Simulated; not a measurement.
CdI₂ in space group P6_3mc (No. 186; Cd on 2b, I on 2a, I on 2b), LDA (plane waves, PAW), all energies at zero smearing, with the estimated change up to a 700 eV cutoff added, with one set of potentials and settings (totals compare only within such a set). Cell of 6 atoms (2 Cd, 4 I): -45662.453 eV.

```csv
element,reference phase,E (eV/atom)
Cd,"P6_3/mmc, 2 atoms in the cell",-8117.8923
I,"Cmce, 4 atoms in the cell",-7355.8618
```

Formation energy per atom, worked out: (-45662.453 − 2×(-8117.8923) − 4×(-7355.8618))/6 = -0.537 eV/atom (-52 kJ per mol of atoms), at 0 K, without zero-point energy or fitted corrections.

The workflow started from a Materials Project entry (that database holds measured and hypothetical structures alike); the Crystallography Open Database files this formula in space group No. 186, but the cells were not matched. Its standing as an ambient phase is unchecked. Symmetry was held in the LDA relaxation; whether a distortion lowers the energy is not shown. A crystal of weakly bound layers computed without a dispersion correction: the cell and the soft elastic constants depend strongly on that. The references are the lowest solids computed at this level, not always the standard phases. Spin–orbit coupling is left out wherever it is not named.

Potentials: the later of the program's two PAW sets.
